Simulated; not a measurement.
**KCoS₃, settings compared**

The command:

```bash
dft run input.yaml --threads 1 --pin off --max-ram 2560MiB --backend cpu --events-out ev --progress --plain --runs-dir out
```

input.yaml:

```yaml
crystal:
  lattice:
    - [4.496454, 0.0, 0.0]
    - [0.0, 4.496454, 0.0]
    - [0.0, 0.0, 4.496454]
  atoms:
    - { symbol: K, position: [0.0, 0.0, 0.0] }
    - { symbol: S, position: [0.0, 0.5, 0.5] }
    - { symbol: S, position: [0.5, 0.0, 0.5] }
    - { symbol: S, position: [0.5, 0.5, 0.0] }
    - { symbol: Co, position: [0.5, 0.5, 0.5] }
  symmetry: { tolerance: 0.0003 }
kpoints:
  mp_grid: { grid: [4, 4, 4], shift: [0, 0, 0] }
magnetization:
  spin_polarized: false
scf:
  occupations: { method: methfessel_paxton, width: 0.0115 }
hamiltonian:
  pseudopotentials: { kind: paw }
  xc: r2scan
basis:
  ecutwfc: 500
output:
  forces: true
  stress: true
  eigenvalues: true
relax:
  max_steps: 40
  cell: {}
```

Origin of the cell: a known structure type with other elements, at an estimated volume, so it need not be a known compound.

Output of this run (shortened):

```
SCF iter   1: F=—  HF=-9391.895561 eV  Δρ=2.33e-2  dr2=4.04e-1  dr2_τ=4.56e-2
SCF iter   2: F=—  HF=-9392.392703 eV  S|Δr|=    0.00e0  Δρ=1.28e-1  dr2=1.31e1  dr2_τ=1.61e-1  defer=7  recentre
SCF iter   3: F=—  HF=-9391.979546 eV  S|Δr|=    0.00e0  Δρ=1.41e-2  dr2=1.37e-1  dr2_τ=4.46e-3  defer=7
SCF iter   4: F=—  HF=-9391.974401 eV  S|Δr|=    0.00e0  Δρ=4.93e-3  dr2=1.48e-2  dr2_τ=7.64e-4  defer=7
SCF iter   5: F=—  HF=-9391.974614 eV  S|Δr|=    0.00e0  Δρ=4.43e-3  dr2=1.72e-2  dr2_τ=2.34e-4  defer=7
[… 4 lines left out …]
SCF iter  10: F=—  HF=-9391.973856 eV  S|Δr|=    0.00e0  Δρ=1.40e-4  dr2=1.86e-5  dr2_τ=7.49e-7  defer=7
SCF iter  11: F=—  HF=-9391.973855 eV  S|Δr|=    0.00e0  Δρ=1.42e-4  dr2=1.59e-5  dr2_τ=2.62e-7  defer=7
SCF iter  12: F=—  HF=-9391.973855 eV  S|Δr|=    0.00e0  Δρ=8.71e-5  dr2=6.01e-6  dr2_τ=2.31e-7  defer=7
SCF iter  13: F=—  HF=-9391.973855 eV  S|Δr|=    0.00e0  Δρ=2.12e-5  dr2=3.67e-7  dr2_τ=1.91e-8  defer=7
SCF iter  14: F=-9391.973855 eV  HF=-9391.973855 eV  S|Δr|=    0.00e0  Δρ=1.89e-6  dr2=3.20e-9  dr2_τ=1.50e-10
relax step   1: F+E_penalty+E_count = -9391.973855 eV  Δ(F+E_penalty+E_count) = +0.000e0 eV  max|allowed force component| = 0.0 eV/Å  Δτ_max = 0.0000 Å  P = +3.901 GPa  Ω = 90.910 Å³  (14 SCF […]
relax step   2: F+E_penalty+E_count = -9392.019430 eV  Δ(F+E_penalty+E_count) = -4.558e-2 eV  max|allowed force component| = 0.0 eV/Å  Δτ_max = 0.0000 Å  P = +1.250 GPa  Ω = 93.840 Å³  energy […]
relax step   3: F+E_penalty+E_count = -9392.025093 eV  Δ(F+E_penalty+E_count) = -5.663e-3 eV  max|allowed force component| = 0.0 eV/Å  Δτ_max = 0.0000 Å  P = +0.107 GPa  Ω = 95.287 Å³  energy […]
relax step   4: F+E_penalty+E_count = -9392.025105 eV  Δ(F+E_penalty+E_count) = -1.108e-5 eV  max|allowed force component| = 0.0 eV/Å  Δτ_max = 0.0000 Å  P = +0.003 GPa  Ω = 95.425 Å³  energy […]
relax step   5: F+E_penalty+E_count = -9392.026453 eV  Δ(F+E_penalty+E_count) = -1.349e-3 eV  max|allowed force component| = 0.0 eV/Å  Δτ_max = 0.0000 Å  P = +0.010 GPa  Ω = 95.425 Å³  stress off target by 1.02e-2 GPa […]
SCF 5 converged in 9 iterations: F = -9392.026453 eV  dr2 = 6.89e-12
basis re-selected at this cell: Δ(F+E_penalty+E_count) = -1.349e-3 eV, ΔP = +0.007 GPa vs the last step (what re-selecting the basis moved, of the pressure what is left beyond the Pulay corre […]
SCF converged after 9 iterations
Stability not checked: this state was not tested for a lower state beside it, because cold or Methfessel-Paxton smearing, or corrected tetrahedra, fill the levels in a way that the test cannot read (fill_not_monotonic; […]
Free energy (F): -9392.026453 eV
Harris-Foulkes:  -9392.026453 eV  (|F-HF|=9.09e-12)
Internal energy: -9392.026086 eV  (E = F + TS)
E sigma→0 (E₀):  -9392.026361 eV
Entropy (-TS):   -0.000367 eV (-0.073 meV/atom)
Fermi energy:    6.970475 eV
--- Per-component energies (eV) ---
  E_band       = -518.077021
  E_kinetic    = 1024.765643
  E_local      = -5421.494874  (includes V_loc(G=0)·N_el)
  E_nonlocal   = 559.003194
  E_hartree    = 2263.041546
  E_xc         = -563.856976
  E_vxc        = -695.400072  (∫ρ·V_xc dr)
  E_paw        = -4141.104241  (= ΣΔE_a)
  E_vpaw       = -549.824879  (= ΣTr[D̂ρ^β])
  E_aug_tail   = 0.000033  (compensation charges beyond the density's cutoff)
  E_vtau       = 38.790613  (kinetic-family band-sum trace: ∫τ·v_τ [+ j·A + Jᵃ·Aᵃ] dr)
  E_ewald      = -3111.559719
  E_core_change = -0.820692  (= ΣΔE_core)
  E_smearing   = -0.000367  (= −TS)
  Σ components = -9392.026453   (vs F -9392.026453, Δ=0.00e0)
--- Forces (eV/Å), atoms counted from 1 ---
  atom   1  K     -0.000000     0.000000     0.000000
  atom   2  S     -0.000000    -0.000000    -0.000000
  atom   3  S     -0.000000    -0.000000    -0.000000
  atom   4  S     -0.000000     0.000000     0.000000
  atom   5  Co    -0.000000     0.000000     0.000000
  max |Σ_I F_I| component: 0.0 eV/Å
--- Stress (GPa, compression-positive) ---
        0.010238       0.000000      -0.000000
        0.000000       0.010238       0.000000
       -0.000000       0.000000       0.010238
  P = ⅓ Tr σ = 0.0102 GPa (0.102 kbar)
--- Relaxed structure (4 steps of the walk, 4 accepted, 1 SCFs on fresh bases) ---
  F+E_penalty+E_count = -9392.026453 eV   max|allowed force component| = 0.0 eV/Å   (the final SCF, on the basis selected at the relaxed cell)
  cell:  # Å, volume = 95.4249 Å³
    - [4.569695, 0.0, 0.0]
    - [0.0, 4.569695, 0.0]
    - [0.0, 0.0, 4.569695]
  atoms:
    - { symbol: K, position: [0.0, 0.0, 0.0] }
    - { symbol: S, position: [0.0, 0.5, 0.5] }
    - { symbol: S, position: [0.5, 0.0, 0.5] }
    - { symbol: S, position: [0.5, 0.5, 0.0] }
    - { symbol: Co, position: [0.5, 0.5, 0.5] }
```

The same input was run again with these changes:

1. `kpoints.mp_grid.shift` [0, 0, 0] → [0.5, 0.5, 0.5]; `scf.n_extra_bands` default → 4; `kpoints.mp_grid.grid` [4, 4, 4] → [6, 6, 6]
2. `kpoints.mp_grid.shift` [0, 0, 0] → [0.5, 0.5, 0.5]
3. `magnetization` { spin_polarized: false } → default; `crystal.atoms[0].spin` default → 2.0; `scf.max_iter` default → 50; typed moments: K1 2

```json
{"run": "base", "end": "converged", "SCF iterations": "49", "volume (Å³/atom)": "19.08", "max force component (eV/Å)": "0.000", "moment (μB)": "–", "ΔE(σ→0) (meV/atom)": "0"}
{"run": "1", "end": "converged", "SCF iterations": "41", "volume (Å³/atom)": "19.11", "max force component (eV/Å)": "0.000", "moment (μB)": "–", "ΔE(σ→0) (meV/atom)": "-12.17"}
{"run": "2", "end": "converged", "SCF iterations": "43", "volume (Å³/atom)": "19.14", "max force component (eV/Å)": "0.000", "moment (μB)": "–", "ΔE(σ→0) (meV/atom)": "-25.51"}
{"run": "3", "end": "input refused", "SCF iterations": "0", "volume (Å³/atom)": "–", "max force component (eV/Å)": "–", "moment (μB)": "–", "ΔE(σ→0) (meV/atom)": "–"}
```

Energies are compared only where functional, datasets, charge and starting cell are the same.

Caveats of the base run: no spin polarisation, so a magnetic state may lie lower; the k mesh is coarse if the cell is a metal; the relaxation held the start's symmetry, so the end may be a saddle point.

The base run took 30 s on 1 thread of Arm Neoverse V1, on a shared host, peak memory 0.56 GiB, from the program's own first density.
